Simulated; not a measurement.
Ge₂Pt:
```xyz
6
Lattice="5.8290 0.0000 0.0000 0.0000 6.2787 0.0000 0.0000 0.0000 2.9894" Properties=species:S:1:pos:R:3 pbc="T T T"
Ge     4.8463     2.3371     0.0000
Ge     0.9827     3.9416     0.0000
Ge     1.9318     0.8023     1.4947
Ge     3.8972     5.4765     1.4947
Pt     0.0000     0.0000     0.0000
Pt     2.9145     3.1394     1.4947
```

Relaxed with PBE. Special points in fractions of this cell's reciprocal vectors: Γ (0.000, 0.000, 0.000); X (0.500, 0.000, 0.000); S (0.500, 0.500, 0.000); Y (0.000, 0.500, 0.000); Z (0.000, 0.000, 0.500); U (0.500, 0.000, 0.500); R (0.500, 0.500, 0.500); T (0.000, 0.500, 0.500).

List the band energies nearest the Fermi level at these points for PBE (plane waves, PAW).

In eV from the Fermi level; about four levels below and three above (degenerate sets whole), none deeper than 8.9 eV; points with the same levels are listed once.

```tsv
k	below	above
Γ	-2.35 -2.32 -2.20 -2.01	1.46 3.97 5.26
X	-2.38 -2.38 -0.89 -0.89	3.79 3.79 4.02 4.02
S	-2.04 -2.04 -0.49 -0.49	1.01 1.01 4.50 4.50
Y	-2.39 -2.39 -0.79 -0.79	2.81 2.81 3.60 3.60
Z	-1.28 -1.28 -0.12 -0.12	1.81 1.81 2.83 2.83
U	-2.20 -2.20 -1.04 -1.04	0.16 0.16 2.14 2.14
R	-2.57 -2.57 -0.29 -0.29	0.94 0.94 2.95 2.95
T	-1.34 -1.34 -0.52 -0.52	0.45 0.45 0.90 0.90
```

Space group Pnnm. The first step of the workflow began from a Materials Project structure, measured or hypothetical; the Crystallography Open Database files this formula in space group No. 58, but the cells were not matched. Whether it is the stable phase at ambient conditions was not checked. The PBE relaxation kept the symmetry of its start; its stability against distortions is not shown here. The run is not spin-polarised. Spin–orbit coupling is left out wherever it is not named.

Potentials: the later of the program's two PAW sets.
